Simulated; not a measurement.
CdTe (rock salt)

```
CdTe
1.0
    0.00000     3.01114     3.01114
    3.01114     0.00000     3.01114
    3.01114     3.01114     0.00000
Cd Te
1 1
Direct
  0.50000   0.50000   0.50000
  0.00000   0.00000   0.00000
```

Equation-of-state scan: isotropic scaling of the cell above, V₀ being its volume. Symmetry pins the atoms to their sites.

Calculation: PBE-D3(BJ) (plane waves to 420 eV, PAW, scalar-relativistic). k mesh 13×13×13 (Γ-centred), Fermi-Dirac smearing 0.05 eV. E stands for the smeared free energy. Stress and pressure are positive under compression. CdTe was relaxed with its symmetry unable to fall. Spin-orbit coupling is left out, though Te is heavy. The relaxation of CdTe began in Pnma and ended in this group. This is one of several known forms of CdTe; the measured ambient cells at hand have space group No. 216. ΔE is measured from the relaxed starting cell. The last digit holds for this mesh only.

| V (Å³/atom) | ΔE (meV/atom) |
|---|---|
| 25.664 | withheld |
| 26.073 | 10.3 |
| 26.483 | 4.5 |
| 26.892 | 1.1 |
| 27.302 | 0.0 |
| 27.711 | 1.0 |
| 28.121 | 3.9 |
| 28.530 | 8.5 |
| 28.940 | 14.8 |

Problem. Fit a third-order Birch-Murnaghan form (E₀, V₀, B₀, B₀′ free) to the given rows and predict ΔE at V = 25.664.

Solution. Least squares on the 8 given rows: ΔE = E₀ + (9V₀B₀/16)·y²·[2 + (B₀′ − 4)y], y = (V₀/V)^(2/3) − 1, with V₀ = 27.308 Å³/atom, B₀ = 54.14 GPa (160.2 GPa = 1 eV/Å³; the term in eV is multiplied by 1000), B₀′ = 4.59, E₀ = 0.01 meV/atom; root-mean-square residual 0.02 meV/atom. At 25.664 the fit gives 18.8 meV/atom; the calculation gives 18.9 meV/atom, so the extrapolation is off by -0.1 (-0.5 %). For the pressure the fit gives 3.9 GPa against the computed 3.9 GPa.

(A scan under strain: stresses follow from slopes of the energy per volume, elastic moduli from its curvatures.)
